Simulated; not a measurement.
With LDA in a plane-wave PAW code, MoN in the hexagonal phase (P-6m2; Mo on 1a, N on 1f) relaxes to a = 2.831 Å, c = 2.806 Å. Mo has 6 nearest neighbours from 2.15 Å (trigonal prismatic); N has 6 nearest neighbours from 2.15 Å (trigonal prismatic). Its formation energy from the elements is -0.67 eV/atom, with no fitted shifts.

Electronic character: metallic (no gap).

An equation-of-state fit gives a bulk modulus of 393 GPa. The relaxed-ion elastic constants in GPa are C11 = 675, C12 = 203, C13 = 256, C33 = 815, C44 = 140. The elastic constants imply a Debye temperature near 706 K. The highest mode at Γ lies at 521 cm^-1.

The first step of the workflow began from a Materials Project structure, measured or hypothetical; the Crystallography Open Database copy checked does not list it. COD files the formula under space group No. 186, so this cell is another polymorph or a model. Its standing as an ambient phase is unchecked. The cell was relaxed with LDA under the symmetry of its start; of distortions, only those at the zone centre were tested. No spin polarisation was allowed. With an odd number of electrons in the cell and no spin polarisation, the count alone makes it a metal. As this level gives no gap, shear constants depend on the k-mesh and smearing (Fermi–Dirac, 0.1 eV here). As this level gives no gap, phonon frequencies hold no LO–TO term and depend on the k-mesh and smearing (Fermi–Dirac, 0.1 eV here). On the denser mesh and wider smearing of the elastic run this cell carries a stress of 0.5 GPa. The references are the lowest solids computed at this level, not always the standard phases (solids in place of the gases). Spin–orbit coupling is left out wherever it is not named.

Potentials: the later of the program's two PAW sets.
